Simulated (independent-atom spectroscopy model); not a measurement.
**Ion backscattering of PrCo₂P₂**

Material: PrCo₂P₂, density 6.934 g/cm³ (from a DFT-relaxed cell). Calculated for a thin film: kinematic factor at the mean atomic weight, Rutherford cross section in the laboratory frame with L'Ecuyer screening, area = atoms × cross section. Energy loss, isotope splitting and nuclear resonances are left out, resolution is ideal, and atoms about as light as the ion give no peak.

Input settings:

```yaml
task: "rbs"
elements: ["Pr", "Co", "P"]
counts: [1, 2, 2]
density: 6.934   # g/cm^3
ion: "He"
ion_energy: 2.0   # MeV
scattering_angle: 165   # deg
```

Conditions: 2 MeV ⁴He ions, scattering angle 165°.

| energy (keV) | assignment | relative intensity | kinematic factor | cross section (b/sr) |
| --- | --- | --- | --- | --- |
| 1200 | P | 12.7 | 0.5999 | 0.292 |
| 1531 | Co | 41.9 | 0.7653 | 0.965 |
| 1789 | Pr | 100.0 | 0.8943 | 4.61 |

Problem. How do the shares of the listed intensity compare with the atomic fractions?

Solution. Pr: 64.7 % of the intensity, 20.0 % of the atoms; Co: 27.1 % of the intensity, 40.0 % of the atoms; P: 8.2 % of the intensity, 40.0 % of the atoms. The Rutherford cross section grows roughly as Z².
